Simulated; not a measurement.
# Formation energy of ThGe (CsCl-type structure)

The computed numbers are results of PBEsol, scalar-relativistic (no spin polarisation) in a plane-wave PAW code at 420 eV, 8×8×8 k-mesh, Gaussian smearing of 0.05 eV. The datasets are the program's generated set soft_2.

The start was a prototype's sites filled with these elements. The Crystallography Open Database lists the compound in space group Fm-3m (rock salt), so this is a trial structure.

The structure is cubic, space group Pm-3m (No. 221). The conventional cell has a = 3.630 Å, b = 3.630 Å, c = 3.630 Å, α = 90.00°, β = 90.00°, γ = 90.00°. Th (site symmetry m-3m) is surrounded by 8 Ge at 3.14 Å. Around Ge (site symmetry m-3m) lie 8 Th at 3.14 Å. (Shells end 15 % past the nearest neighbour.)

The elements were computed in their standard states with the same datasets, cutoff and functional (metals past bismuth relaxed, though not below 94.5 % of their measured volumes, the rest of the way estimated from pressure and bulk modulus). Absolute energies hang on the potentials; compare differences alone.

Energy of the relaxed cell (2 atoms, smearing extrapolated to zero): -17310.700 eV. Elements, in eV/atom: Th -13056.138, Ge -4253.497.

Q: What is the formation energy?

A: [-17310.700 − (1 × -13056.138 + 1 × -4253.497)] / 2 = -0.53 eV/atom, or -51 kJ per mole of atoms.

The value is for 0 K, without zero-point energy. A negative value shows stability against the elements alone, not against other compounds or structures.

No spin–orbit coupling, a notable omission for heavy elements. A displaced or strained copy of the relaxed cell lay 2.3 meV/atom lower, so the structure isn't a true minimum at this level, unless the mesh, which matters in a metal, makes it so.

Run times: 6 of the runs behind this (PBEsol single point; inputs of 2 atoms) took 0.59 to 1.8 s of wall time each (median 0.93 s), on 4 threads (processor not recorded). The program was a development build.
